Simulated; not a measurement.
An unreduced description of a crystal follows.

```cif
data_Ga4N4
_chemical_formula_sum 'Ga4 N4'
_space_group_name_H-M_alt 'P 1'
_space_group_IT_number 1
_cell_length_a 8.12600
_cell_length_b 8.76881
_cell_length_c 6.90148
_cell_angle_alpha 64.650
_cell_angle_beta 49.030
_cell_angle_gamma 22.075
loop_
_space_group_symop_operation_xyz
  'x, y, z'
loop_
_atom_site_label
_atom_site_type_symbol
_atom_site_fract_x
_atom_site_fract_y
_atom_site_fract_z
_atom_site_occupancy
Ga1 Ga 0.29215 0.13235 0.29763 1
Ga2 Ga 0.95639 0.96811 0.63339 1
Ga3 Ga 0.18303 0.93691 0.10219 1
Ga4 Ga 0.84727 0.77267 0.43795 1
N1 N 0.19203 0.43051 0.09579 1
N2 N 0.84866 0.27388 0.43916 1
N3 N 0.29077 0.63114 0.29642 1
N4 N 0.94740 0.47451 0.63979 1
```

### Question
Find the space group, the conventional cell and the occupied Wyckoff positions.

### Answer
Orthorhombic, point group mmm, Pearson symbol oP8; the primitive cell holds 8 atoms. Sites, in one of the equivalent choices of origin:

Space group Pnma (No. 62); a = 6.064 Å, b = 3.295 Å, c = 5.409 Å, α = 90.00°, β = 90.00°, γ = 90.00°

```
atom  site  symmetry       x       y       z
----  ----  --------  ------  ------  ------
Ga      4c       .m.  0.1679  0.2500  0.4023
N       4c       .m.  0.3283  0.2500  0.1003
```

Cell and atoms are relaxed ones (PBE, not spin-polarised, no dispersion term). This is a model phase: the elements were set into a structure type, and it need not exist. Worked out with spglib and pymatgen to 0.01 Å.
